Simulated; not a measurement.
NbN3 (ReO3 type), relaxed with PBEsol (plane waves, PAW): a = b = c = 4.0711 Å, α = β = γ = 90.00°.

| Item | Result |
|---|---|
| ΔH_f (eV/atom) | 1.19 |
| B₀ by P(V) fit (GPa) | 129 |
| spin order, net moment (μB/atom) | ferrimagnetic; net 0.70 |

The same phase is relaxed and computed with PBE in the same code. What are the cell and these values now?

a = b = c = 4.110 Å, α = β = γ = 90.00°.

- ΔH_f (eV/atom): 1.20
- B₀ by P(V) fit (GPa): 123
- spin order, net moment (μB/atom): ferrimagnetic; net 0.73

Spin orders computed, not proven ground states: NbN3, ReO3 type with PBEsol ferrimagnetic; NbN3, ReO3 type with PBE ferrimagnetic. Typed or built starts, not in the databases checked: NbN3, ReO3 type. All cells were relaxed under the symmetry of their starts (and spin orders); stability against distortions was not tested throughout. Spin–orbit coupling is left out wherever it is not named.

Potentials: the earlier of the program's two PAW sets. The files were generated under PBE; for other functionals the program regenerates the frozen cores, and for LDA and PBEsol the local potential too.

The program is a plane-wave DFT code.

Formation energies count from the lowest solids of the elements computed at the same level, not from gases.
